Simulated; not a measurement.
The relaxed structure here is a generated cell of Ti3Al: the first start was made by placing the elements on the sites of a structure type, and the end was not matched to a known phase here, so it may be hypothetical. Known forms of Ti3Al include space group No. 194.

The end point of a relaxation of Ti$_{3}$Al. Space group C2/m (No. 12). Level of theory: PBE (plane waves to 420 eV, PAW, scalar-relativistic).

Space group C2/m (No. 12); a = 5.0548 Å, b = 8.8290 Å, c = 6.9587 Å, α = 90.00°, β = 105.01°, γ = 90.00°

```csv
atom,site,symmetry,x,y,z
Al,4g,2,0.0000,0.1610,0.0000
Ti,4i,m,0.2680,0.0000,0.3442
Ti,8j,1,0.2772,0.3298,0.3326
```
(The calculation used a cell of 8 atoms; values per cell refer to that cell.)

| Item | Result |
|---|---|
| Volume per atom | 18.75 Å³ |
| Density | 3.78 g/cm³ |
| Band gap | zero (metallic) |
| Density of states at the Fermi level | about 0.71 states/eV/atom (0.05 eV Fermi–Dirac broadening, 11×11×7 k-mesh) |
| Shortest distances | Ti–Ti 2.75 Å; Al–Ti 2.80 Å; Al–Al 2.84 Å |
| k-mesh | 11×11×7 |

No spin polarisation in the result.

The run could not lose the symmetry of its start: the end is stationary, and may be a saddle point rather than a minimum.
